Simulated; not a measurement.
Values for one crystal, relaxed and computed with r²SCAN in a plane-wave PAW code; other levels are named.

- Volume per atom = 14.96 Å³
- Electronic character = metallic (no gap)
- Density of states at the Fermi level = 0.43 states/eV per atom (mean over ±0.08 eV)
- Formation energy from the elements (no fitted shifts) = 7.0 kJ/mol of atoms

Which compound is it?
(A) SiNi3, Cu3Au type
(B) MnGe2, I4/mcm (Mn on 4a, Ge on 8h)
(C) TiGeSb, P4/nmm (Ti on 2c, Ge on 2a, Sb on 2c)
(D) SrZn2Ge2, I4/mmm (Sr on 2a, Zn on 4d, Ge on 4e)

B, MnGe2, I4/mcm (Mn on 4a, Ge on 8h)

The first step of the workflow began from a Materials Project structure, measured or hypothetical; the Crystallography Open Database copy checked does not list it. Whether it is the stable phase at ambient conditions was not checked. Symmetry was held in the r²SCAN relaxation; whether a distortion lowers the energy is not shown. Spin order of the final state: ferromagnetic, chosen from 3 collinear starts compared on coarse meshes (ties went to the first, and starts can fall back to one state), not a proven ground state. Other orbital occupations within this spin state were not tried. The references are the lowest solids computed at this level, not always the standard phases. The manganese reference at this level is an antiferromagnetic Cmcm phase, not α-Mn (plain r²SCAN puts it about 0.13 eV/atom below the α-Mn state found). Scalar-relativistic: spin–orbit coupling is off unless named, which matters more the heavier the elements.

Potentials: the later of the program's two PAW sets.
